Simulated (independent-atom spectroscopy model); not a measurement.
**X-ray reflectivity of Ru / BaTiO₃ / Rh / MgO**

Calculated: specular X-ray reflectivity by Parratt recursion with Névot-Croce roughness and Henke factors; no beam divergence or background; θ is the grazing angle of incidence, not 2θ. Photon energy 8047.8 eV; layers from the top.

```
 layer  density (g/cm³)  thickness (nm)  roughness of its top (nm)
    Ru            11.76            2.41                       0.33
BaTiO₃             5.15            10.5                       0.18
    Rh            11.02            23.1                       0.66
   MgO             3.58       substrate                       0.31
```

(θ (°), log₁₀ R): (0.080, -0.02), (0.110, -0.02), (0.140, -0.03), (0.170, -0.04), (0.200, -0.05), (0.230, -0.06), (0.260, -0.08), (0.290, -0.11), (0.320, -0.17), (0.350, -0.34), (0.380, -1.47), (0.410, -0.55), (0.440, -0.31), (0.470, -0.49), (0.500, -0.73), (0.530, -0.99), (0.560, -1.85), (0.590, -1.41), (0.620, -1.80), (0.650, -1.44), (0.680, -1.16), (0.710, -1.33), (0.740, -1.52), (0.770, -1.36), (0.800, -1.42), (0.830, -1.85), (0.860, -2.08), (0.890, -1.87), (0.920, -2.08), (0.950, -2.47), (0.980, -2.04), (1.010, -1.88), (1.040, -2.08), (1.070, -2.29), (1.100, -2.10), (1.130, -2.07), (1.160, -2.38), (1.190, -2.84), (1.220, -2.61), (1.250, -2.57)

The reflectivity stays below one half from 0.35° on. Away from its ends the grid shows 8 minima deeper than 0.02 in log₁₀ R, and log₁₀ R is -2.6 at 1.25°.
